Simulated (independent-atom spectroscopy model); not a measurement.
Simulated ion backscattering from a thin film (Rutherford cross sections with L'Ecuyer screening, mean atomic weights, no energy loss or resonances); ideal resolution, and atoms about as light as the ion give no peak. Conditions: 2 MeV ⁷Li ions, scattering angle 170°.

Problem. Which composition gives this spectrum?

```
energy (keV)  relative intensity
        1304                63.5
        1678               100.0
```

In this model the signal per atom, relative to the largest, is 0.212 for the peak at 1304, 1.00 for the peak at 1678.

A. TbZn
B. Tb₂Zn₁₇
C. TbZn₁₂
D. TbZn₃

Solution. D. Assignments: 1304 Zn, 1678 Tb. Intensity over signal per atom gives Zn 63.5/0.212 ≈ 300, Tb 100.0/1.00 ≈ 100, in the ratio 3 : 1.
